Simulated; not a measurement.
# Single run: Cl

The command:

```bash
dft run input.yaml --threads 1 --pin off --max-ram 2560MiB --backend cpu --events-out ev --progress --plain --runs-dir out
```

The input file (plane waves):

```yaml
crystal:
  lattice:
    - [-6.49217903, -0.15850959, 0.03729678]
    - [-0.20982181, -8.26738223, 0.10507808]
    - [-0.02677677, -0.05699142, 4.42532554]
  atoms:
    - { symbol: Cl, position: [0.995351, 0.894906, 0.126996] }
    - { symbol: Cl, position: [0.481533, 0.89413, 0.62643] }
    - { symbol: Cl, position: [0.986265, 0.60304, 0.625949] }
    - { symbol: Cl, position: [0.535049, 0.591609, 0.185532] }
    - { symbol: Cl, position: [0.998687, 0.087134, 0.872638] }
    - { symbol: Cl, position: [0.499548, 0.125991, 0.369482] }
    - { symbol: Cl, position: [0.003186, 0.402543, 0.377357] }
    - { symbol: Cl, position: [0.510556, 0.41765, 0.871704] }
kpoints:
  mp_grid: { grid: [3, 2, 4], shift: [0.5, 0.5, 0.5] }
magnetization:
  spin_polarized: false
scf:
  occupations: { method: methfessel_paxton, width: 0.0706 }
  eigensolver: { kind: davidson }
  n_extra_bands: 1
hamiltonian:
  pseudopotentials: { kind: paw }
  xc: r2scan
basis:
  ecutwfc: 500
output:
  forces: true
  stress: true
  eigenvalues: true
  write_density: true
  write_potential: true
  elf: true
  volumetric_format: npy
```

Origin of the cell: a known structure type with other elements, at an estimated volume, so it need not be a known compound.

Output (shortened):

```
scf.n_extra_bands = 1 over 28 filled bands (N_el = 56.0): the run solves 29 bands
Pseudopotentials: kind: paw
Pseudopotential: Cl, paw, valence charge 7, recommended cutoff 500 eV (meta_gga), Cl.paw
Functional definition: r2SCAN
  exchange = r2scan_x(k0 = k0, k1 = k1, a1 = a1)
  correlation = r2scan_c
Crystal: 8 atoms, lattice volume = 237.329 Å³
Basis set: ecut = 500 eV, 6015 PW (Γ), exchange–correlation on 192×256×144 points (64 copies of the dense FFT grid, shifted against one another)
Bands: 29, of which v1, the nominal top of the filled ones, is band 28 counted from 1 (27 counted from 0)
Symmetry: 1 space group operations
Space group: P1 (ITA 1), of the structure as read, at distance tolerance 6.2e-5 Å
[… 4 lines left out …]
Initial density: superposition of atomic densities (neutral atoms: chi_scale 0, normalization atom), corrected by the library's trained network
Functional: x = r2scan, c = r2scan; τ floored in thin density (d = 2e-4 eV/Å³)
SCF iter   1: F=—  HF=-8668.477959 eV  Δρ=5.49e-3  dr2=6.22e-2  dr2_τ=1.47e-1
SCF iter   2: F=—  HF=-8668.497783 eV  S|Δr|=    0.00e0  Δρ=2.89e-3  dr2=1.75e-2  dr2_τ=3.31e-4
SCF iter   3: F=—  HF=-8668.492050 eV  S|Δr|=    0.00e0  Δρ=4.24e-4  dr2=1.16e-3  dr2_τ=1.91e-5
SCF iter   4: F=—  HF=-8668.491862 eV  S|Δr|=    0.00e0  Δρ=1.63e-4  dr2=2.62e-4  dr2_τ=7.46e-6
SCF iter   5: F=—  HF=-8668.492001 eV  S|Δr|=    0.00e0  Δρ=6.94e-5  dr2=3.24e-5  dr2_τ=8.07e-7
SCF iter   6: F=—  HF=-8668.492002 eV  S|Δr|=    0.00e0  Δρ=4.31e-5  dr2=6.68e-6  dr2_τ=7.50e-7
SCF iter   7: F=—  HF=-8668.492001 eV  S|Δr|=    0.00e0  Δρ=1.47e-5  dr2=7.58e-7  dr2_τ=3.88e-8
SCF iter   8: F=—  HF=-8668.492001 eV  S|Δr|=    0.00e0  Δρ=6.64e-6  dr2=1.39e-7  dr2_τ=1.21e-8
SCF iter   9: F=-8668.492001 eV  HF=-8668.492001 eV  S|Δr|=    0.00e0  Δρ=1.89e-6  dr2=1.34e-8  dr2_τ=2.73e-10
SCF 1 converged in 9 iterations: F = -8668.492001 eV  dr2 = 1.34e-8
SCF converged after 9 iterations
Stability not checked: this state was not tested for a lower state beside it, because cold or Methfessel-Paxton smearing, or corrected tetrahedra, fill the levels in a way that the test cannot read (fill_not_monotonic; […]
Free energy (F): -8668.492001 eV
Harris-Foulkes:  -8668.492001 eV  (|F-HF|=9.79e-10)
Internal energy: -8668.492001 eV  (E = F + TS)
E sigma→0 (E₀):  -8668.492001 eV
Fermi energy:    0.766690 eV
--- Per-component energies (eV) ---
  E_band       = -339.142494
  E_kinetic    = 1270.774508
  E_local      = -2275.772551  (includes V_loc(G=0)·N_el)
  E_nonlocal   = 227.695974
  E_hartree    = 701.973182
  E_xc         = -822.051674
  E_vxc        = -1063.758359  (∫ρ·V_xc dr)
  E_paw        = -5329.050320  (= ΣΔE_a)
  E_vpaw       = 40.608534  (= ΣTr[D̂ρ^β])
  E_aug_tail   = 0.000300  (compensation charges beyond the density's cutoff)
  E_vtau       = 57.363241  (kinetic-family band-sum trace: ∫τ·v_τ [+ j·A + Jᵃ·Aᵃ] dr)
  E_ewald      = -2440.970166
  E_core_change = -1.091254  (= ΣΔE_core)
  E_smearing   = 0.000000  (= −TS)
  Σ components = -8668.492001   (vs F -8668.492001, Δ=0.00e0)
--- Forces (eV/Å), atoms counted from 1 ---
  atom   1  Cl     0.040949     1.422731     0.878482
  atom   2  Cl    -0.255851    -1.878135    -0.954909
  atom   3  Cl    -0.061240     0.088783    -0.077189
  atom   4  Cl     0.240761     0.106288    -0.725211
  atom   5  Cl    -0.009228    -1.496739    -0.899949
  atom   6  Cl     0.186115     1.880072     0.942020
  atom   7  Cl    -0.068196    -0.037944     0.125647
  atom   8  Cl    -0.073314    -0.085026     0.711113
  max |Σ_I F_I| component: 3.07e-5 eV/Å
--- Stress (GPa, compression-positive) ---
        0.068275      -0.403868      -0.018507
       -0.403866      -1.945181       0.239369
       -0.018506       0.239371      -0.656150
  P = ⅓ Tr σ = -0.8444 GPa (-8.444 kbar)
```

Time: 22 s on 1 thread of Intel(R) Xeon(R) 6975P-C (Granite Rapids), on a shared host, peak memory 0.88 GiB, from the program's own first density.
